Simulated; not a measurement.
An unnamed-code run. Input:

Unnamed-code input:
```yaml
crystal:
  lattice:
    - [-2.9588202571, 2.9588202571, 2.9588202571]
    - [2.9588202571, -2.9588202571, 2.9588202571]
    - [2.9588202571, 2.9588202571, -2.9588202571]
  atoms:
    - { symbol: Sb, position: [0.0, 0.5, 0.5] }
    - { symbol: Sb, position: [0.5, 0.0, 0.5] }
    - { symbol: Sb, position: [0.5, 0.5, 0.0] }
    - { symbol: Au, position: [0.0, 0.0, 0.0] }
kpoints:
  mp_grid: { grid: [10, 10, 10] }
  band_path:
    path:
      - [[0.0, 0.0, 0.0], [0.5, -0.5, 0.5], [0.0, 0.0, 0.5], [0.0, 0.0, 0.0], [0.25, 0.25, 0.25], [0.5, -0.5, 0.5]]  # Γ-H-N-Γ-P-H
      - [[0.25, 0.25, 0.25], [0.0, 0.0, 0.5]]  # P-N
    npoints: 18
hamiltonian:
  xc: r2scan
  pseudopotentials: { kind: paw }
scf:
  n_extra_bands: 8
  convergence: { dr2_threshold: 0.0000000001 }
  occupations: { method: gaussian, width: 0.05 }
checkpoint: { write: metal.run }
output:
  forces: true
  stress: true
  eigenvalues: true
  cutoff_correction: 700 eV
  dos:
    e_range: [-15.0, 12.0]
    de: 0.05
    nscf_kmesh: { grid: [15, 15, 15] }
    projected: { site_lists: { cell: [Au, Sb] } }
```

Output (shortened):

```
Pseudopotentials: kind: paw
Pseudopotential: Sb, paw, valence charge 15
Pseudopotential: Au, paw, valence charge 19
Functional definition: r2SCAN
Crystal: 4 atoms, lattice volume = 103.613 Å³
Basis set: ecut = 500 eV, 2659 PW (Γ), exchange–correlation on 160×160×160 points (64 copies of the dense FFT grid, shifted against one another)
Bands: 40, of which v1, the nominal top of the filled ones, is band 32 counted from 1 (31 counted from 0)
Symmetry: 48 space group operations
Space group: Im-3m (ITA 229), of the structure as read, at distance tolerance 4.7e-5 Å
k-points: 47 of 1000
PAW frozen core: Sb, regenerated for the run's functional
PAW frozen core: Au, regenerated for the run's functional
Initial wavefunctions: pseudopotential atomic-orbital guess
Eigensolver: davidson
Functional: x = r2scan, c = r2scan; τ floored in thin density (d = 2e-4 eV/Å³)
SCF iter   1: F=—  HF=-32660.593027 eV  |F-HF|=—  |Δ(HF+E_count)|=         —  Δρ=6.74e-3  dr2=4.92e-2  dr2_τ=9.76e-3  ethr=1.77e-3  ⟨swp⟩=8.2  Hψ=8491  notcnv=0  defer=34
all-band conjugate gradients solve this SCF's bands
preconditioner: auto → Kerker (q_TF=auto, 2.518 Å⁻¹)
SCF iter   2: F=—  HF=-32660.623026 eV  |F-HF|=—  |Δ(HF+E_count)|=   3.00e-2  Δρ=3.19e-3  dr2=5.89e-3  dr2_τ=1.29e-3  ethr=7.69e-5  ⟨swp⟩=2.0  Hψ=3064  notcnv=0  defer=121
SCF iter   3: F=—  HF=-32660.624161 eV  |F-HF|=—  |Δ(HF+E_count)|=   1.14e-3  Δρ=1.32e-3  dr2=8.85e-4  dr2_τ=4.10e-5  ethr=9.21e-6  ⟨swp⟩=2.0  Hψ=1947  notcnv=0  defer=121
SCF iter   4: F=—  HF=-32660.624418 eV  |F-HF|=—  |Δ(HF+E_count)|=   2.57e-4  Δρ=1.97e-4  dr2=3.64e-5  dr2_τ=7.21e-7  ethr=1.38e-6  ⟨swp⟩=2.0  Hψ=3264  notcnv=0  defer=121
SCF iter   5: F=—  HF=-32660.624419 eV  |F-HF|=—  |Δ(HF+E_count)|=   1.39e-6  Δρ=6.00e-5  dr2=5.43e-6  dr2_τ=1.73e-7  ethr=5.69e-8  ⟨swp⟩=2.3  Hψ=2731  notcnv=0  defer=121
SCF iter   6: F=—  HF=-32660.624421 eV  |F-HF|=—  |Δ(HF+E_count)|=   1.49e-6  Δρ=1.57e-5  dr2=2.22e-7  dr2_τ=1.32e-8  ethr=8.48e-9  ⟨swp⟩=2.0  Hψ=2355  notcnv=0  defer=121
SCF iter   7: F=—  HF=-32660.624421 eV  |F-HF|=—  |Δ(HF+E_count)|=   8.18e-9  Δρ=6.48e-6  dr2=6.06e-8  dr2_τ=2.67e-9  ethr=3.46e-10  ⟨swp⟩=2.0  Hψ=3085  notcnv=0  defer=121
SCF iter   8: F=—  HF=-32660.624421 eV  |F-HF|=—  |Δ(HF+E_count)|=   9.57e-9  Δρ=1.32e-6  dr2=3.40e-9  dr2_τ=2.24e-10  ethr=9.47e-11  ⟨swp⟩=2.0  Hψ=3028  notcnv=0  defer=121
SCF iter  10: F=-32660.624421 eV  HF=-32660.624421 eV  |F-HF|=2.18e-11  |Δ(HF+E_count)|=  2.91e-11  Δρ=4.18e-8  dr2=1.46e-12  dr2_τ=1.19e-13  ethr=1.00e-12  ⟨swp⟩=10.4  Hψ=8015  notcnv=0
SCF 1 converged in 10 iterations: F = -32660.624421 eV  dr2 = 1.46e-12
NSCF: frozen V_eff on 110 k-points
NSCF: frozen V_eff on 120 k-points
SCF converged after 10 iterations
Free energy (F): -32660.624421 eV
Harris-Foulkes:  -32660.624421 eV  (|F-HF|=2.18e-11)
Internal energy: -32660.619620 eV  (E = F + TS)
E sigma→0 (E₀):  -32660.622020 eV
Entropy (-TS):   -0.004801 eV (-1.200 meV/atom)
Estimated correction to a cutoff of 700 eV: -0.002379 eV
Fermi energy:    11.937867 eV
--- Per-component energies (eV) ---
  E_band       = -832.584880
  E_kinetic    = 1223.579264
  E_local      = -6848.634398  (includes V_loc(G=0)·N_el)
  E_nonlocal   = 1164.445047
  E_hartree    = 3049.173524
  E_xc         = -600.024986
  E_vxc        = -615.604995  (∫ρ·V_xc dr)
  E_paw        = -23537.458044  (= ΣΔE_a)
  E_vpaw       = -1896.811043  (= ΣTr[D̂ρ^β])
  E_aug_tail   = 0.000733  (compensation charges beyond the density's cutoff)
  E_vtau       = 42.093487  (kinetic-family band-sum trace: ∫τ·v_τ [+ j·A + Jᵃ·Aᵃ] dr)
  E_ewald      = -7113.042546
  E_core_change = 1.341787  (= ΣΔE_core)
  E_smearing   = -0.004801  (= −TS)
  E_closure    = 0.000000  (closes the sum)
  Σ components = -32660.624421   (vs F -32660.624421, Δ=0.00e0)
  [band-id]    e_kinetic+e_local+e_nonlocal+2·e_hartree+e_vxc+e_vpaw+e_augmentation_tail+e_vtau = -832.584857   (vs E_band -832.584880, Δ=2.28e-5)
--- Forces (eV/Å), atoms counted from 1 ---
  atom   1  Sb     0.00000000     0.00000000     0.00000000
  atom   2  Sb     0.00000000     0.00000000     0.00000000
  atom   3  Sb     0.00000000     0.00000000     0.00000000
  atom   4  Au     0.00000000     0.00000000     0.00000000
  max |Σ_I F_I| component: 0.0 eV/Å
--- Stress (GPa, compression-positive) ---
       -0.001272       0.000000       0.000000
        0.000000      -0.001272       0.000000
        0.000000       0.000000      -0.001272
  P = ⅓ Tr σ = -0.0013 GPa (-0.013 kbar)
  The stress holds the Pulay correction. Without it, at fixed plane waves, as pw.x and ABINIT print it: P = -0.0215 GPa
  The stress includes an estimate of the error left by incomplete SCF convergence (largest component  0.0000 GPa …
--- Band table (eV; the first three rows and the last of 47) ---
  k-point 0: bands = ["-95.8887", "-46.7226", "-46.7226", "-46.7226", "-18.1630", "-18.1630", "-18.0406", "-18.0406", "-18.0406", "-18.0264", "-17.9456", "-17.9456", "-17.9456", "-17.9109", "-17.9109", "-17.9109", "-17.8768", "-17.8768", "-17.7967", "-1.0687", "4.2461", "4.2461", "7.5135", "7.5135", "7.5135", "7.8404", "7.8404", "7.8404", "8.4250", "8.4250", "10.2171", "10.2171", "10.2171", "10.9296", "15.9874", "15.9874", "15.9874", "17.5973", "17.5973", "17.5973"]
  k-point 1: bands = ["-95.8887", "-46.7226", "-46.7226", "-46.7226", "-18.1606", "-18.1549", "-18.0389", "-18.0387", "-18.0373", "-18.0239", "-17.9461", "-17.9461", "-17.9460", "-17.9137", "-17.9122", "-17.9121", "-17.8811", "-17.8784", "-17.8039", "-0.9864", "3.9845", "4.1929", "7.2921", "7.3475", "7.5260", "7.8750", "7.9620", "8.0551", "8.2815", "8.6525", "9.5213", "10.1474", "10.6770", "11.8416", "16.1247", "16.1454", "16.1921", "16.9947", "17.2102", "17.7355"]
  k-point 2: bands = ["-95.8887", "-46.7226", "-46.7226", "-46.7226", "-18.1544", "-18.1313", "-18.0342", "-18.0335", "-18.0279", "-18.0162", "-17.9476", "-17.9475", "-17.9474", "-17.9218", "-17.9156", "-17.9153", "-17.8935", "-17.8852", "-17.8222", "-0.7427", "3.3537", "4.0702", "6.9933", "7.1726", "7.4884", "7.5615", "7.7149", "8.3351", "8.6938", "8.8070", "9.6294", "9.9693", "11.6579", "13.0164", "15.7506", "15.8538", "16.5148", "16.6156", "17.4445", "18.1158"]
  k-point 46: bands = ["-95.8887", "-46.7226", "-46.7226", "-46.7226", "-18.2082", "-18.0659", "-18.0659", "-18.0345", "-18.0345", "-18.0345", "-17.9539", "-17.9539", "-17.9539", "-17.9071", "-17.9071", "-17.9071", "-17.9001", "-17.8330", "-17.8330", "1.1114", "1.1114", "4.6366", "6.2484", "6.2484", "6.2484", "7.6736", "7.6736", "7.6736", "8.0712", "8.0712", "11.7178", "11.7178", "11.7178", "12.6664", "18.8295", "18.8295", "18.8295", "18.8364", "18.8364", "18.8364"]
  band table: 40 of 40 bands, residual norms ≤ 1.0e-3 eV
```

Cost: around 100 core-seconds (rough) on shared cores.

The workflow started from an entry of the Crystallography Open Database (COD). Its standing as an ambient phase is unchecked. The cell was relaxed with r²SCAN under the symmetry of its start; whether a distortion lowers the energy is not shown. Scalar-relativistic: spin–orbit coupling is off unless named, which matters more the heavier the elements.

Potentials: the later of the program's two PAW sets.

The unnamed code is a plane-wave DFT program.
